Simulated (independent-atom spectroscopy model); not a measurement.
Data sheet for Eu₃Ga₅ from an independent-atom model

Density 6.912 g/cm³ (from a cell in the Crystallography Open Database); formula mass 805 g/mol; mass fractions Eu 56.7 %, Ga 43.3 %.

**X-ray optical constants.** Computed refractive index n = 1 − δ + iβ (Henke tables, independent atoms, no near-edge structure). The attenuation length counts photoabsorption alone, and no critical angle is given where β exceeds 0.3 δ.

| hν (eV) | δ | β | attenuation length (μm) | critical angle (°) |
| --- | --- | --- | --- | --- |
| 91.84 | 2.156e-02 | 2.863e-02 | 0.0375 | – |
| 524.9 | 2.603e-03 | 9.504e-04 | 0.198 | – |
| 1253.6 | 4.496e-04 | 4.392e-04 | 0.179 | – |
| 1650 | 3.780e-04 | 1.907e-04 | 0.314 | – |
| 2293.2 | 2.206e-04 | 6.326e-05 | 0.680 | 1.20 |
| 5414.7 | 3.947e-05 | 3.032e-06 | 6.01 | 0.509 |
| 13500 | 6.702e-06 | 5.929e-07 | 12.3 | 0.210 |
| 23300 | 2.264e-06 | 7.727e-08 | 54.8 | 0.122 |
| 26900 | 1.695e-06 | 4.480e-08 | 81.9 | 0.105 |

The total electron density is 1.78 per Å³.

**Electron mean free paths.** Computed with TPP-2M (inelastic) and free-atom Dirac partial waves (elastic, transport); the effective attenuation length for overlayers is L = λ(1 − 0.738 ω) with albedo ω = λ/(λ + λ_tr). The TPP-2M gap parameter is set to 0, which shortens the paths if the solid is an insulator. Both formulas are extrapolated above 2 keV.

TPP-2M valence count per formula unit: 39; free-electron plasmon energy 16.7 eV.

```
energy (eV)  inelastic λ (nm)  elastic (nm)  transport (nm)  albedo  attenuation length (nm)
        500              1.27         0.735            2.60   0.328                    0.962
        700              1.61         0.871            3.54   0.313                     1.24
       1030              2.15          1.07            5.35   0.287                     1.69
       1200              2.41          1.16            6.40   0.274                     1.93
       1400              2.72          1.26            7.68   0.261                     2.19
       1580              2.99          1.34            8.91   0.251                     2.43
       5000              7.58          2.61            42.6   0.151                     6.73
      10000              13.5          4.04             120   0.102                     12.5
```

**X-ray fluorescence.** Simulated primary fluorescence of a thick homogeneous sample (Sherman equation, xraylib cascade cross sections); no secondary enhancement or detector response. Only a fixed set of main lines is modelled (Kα, Kβ; from Sc Lℓ, Lη, Lα, Lβ1-4,6,15, Lγ1-3; from Gd Mα and Mβ, which are rough), and Siegbahn partners within 80 eV are merged at their weighted mean. Lines under 1 keV or 0.3 % are left out.

Conditions: 30 keV photons, incidence 30°, take-off 60° from the surface.

```tsv
energy (keV)	assignment	relative intensity	depth (μm)
1.098	Ga Lα1,2	0.33	0.75
5.177	Eu Lℓ	0.53	4.2
5.843	Eu Lα1,2	17.1	5.6
6.438	Eu Lβ4	3.4	7.0
6.457	Eu Lβ1	13.7	7.0
6.571	Eu Lβ3	5.2	7.3
6.844	Eu Lβ2,15	4.1	8.0
7.484	Eu Lγ1	1.7	5.0
7.784	Eu Lγ2,3	1.2	4.3
9.243	Ga Kα1,2	100.0	5.6
10.263	Ga Kβ1,3	17.8	7.1
```

The depth is the 1/e sampling depth of each line in this geometry.
